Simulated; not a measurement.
With PBE in a plane-wave PAW code, AlB₂ in the hexagonal phase (P6/mmm; Al on 1a, B on 2d) relaxes to a = 3.009 Å, c = 3.280 Å. Its formation energy from the elements is -4.1 kJ/mol of atoms, with no fitted shifts.

Electronic character: metallic (no gap).

An equation-of-state fit gives a bulk modulus of 1770 kbar.

Symmetry was held in the PBE relaxation. The references are the lowest solids computed at this level, not always the standard phases.

Potentials: the later of the program's two PAW sets.
